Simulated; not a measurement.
In r²SCAN in a plane-wave PAW code, Zr in the hexagonal phase (P6/mmm; Zr on 1a, Zr on 2d) relaxes to a = 5.038 Å, c = 3.158 Å.

Electronic character: metallic (no gap). Gap from r²SCAN with spin–orbit coupling: none (metallic).

An equation-of-state fit gives a bulk modulus of 97.1 GPa. The relaxed-ion elastic constants in GPa are C11 = 170, C12 = 72.1, C13 = 46.0, C33 = 208, C44 = 40.2. The elastic constants imply a Debye temperature near 322 K.

This is a known high-pressure phase of the composition, computed here at zero pressure and temperature. Symmetry was held in the r²SCAN relaxation; its stability against distortions is not shown here. No spin polarisation was allowed. As this level gives no gap, shear constants depend on the k-mesh and smearing (Fermi–Dirac, 0.1 eV here). Axis ratios of metals converge slowly with the k-mesh, so a and c are less sure than the volume. Spin–orbit coupling is left out wherever it is not named.

Potentials: the later of the program's two PAW sets.
